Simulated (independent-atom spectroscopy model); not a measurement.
# X-ray optical constants of GdSe

Material: GdSe, density 8.163 g/cm³ (from a cell in the Crystallography Open Database). Computed refractive index n = 1 − δ + iβ (Henke tables, independent atoms, no near-edge structure). The attenuation length counts photoabsorption alone, and no critical angle is given where β exceeds 0.3 δ.

| hν (eV) | δ | β | attenuation length (μm) | critical angle (°) |
| --- | --- | --- | --- | --- |
| 52.4 | 9.212e-02 | 3.546e-02 | 0.0531 | – |
| 57.8 | 6.895e-02 | 3.120e-02 | 0.0547 | – |
| 390 | 4.685e-03 | 2.430e-03 | 0.104 | – |
| 392.4 | 4.641e-03 | 2.395e-03 | 0.105 | – |
| 524.9 | 2.836e-03 | 1.165e-03 | 0.161 | – |
| 609 | 2.173e-03 | 7.846e-04 | 0.206 | – |
| 676.8 | 1.778e-03 | 5.828e-04 | 0.250 | – |
| 1253.6 | 4.119e-04 | 3.890e-04 | 0.202 | – |
| 2984.3 | 1.501e-04 | 3.531e-05 | 0.936 | 0.993 |
| 22162.9 | 2.866e-06 | 1.270e-07 | 35.0 | 0.137 |

The total electron density is 2.04 per Å³.
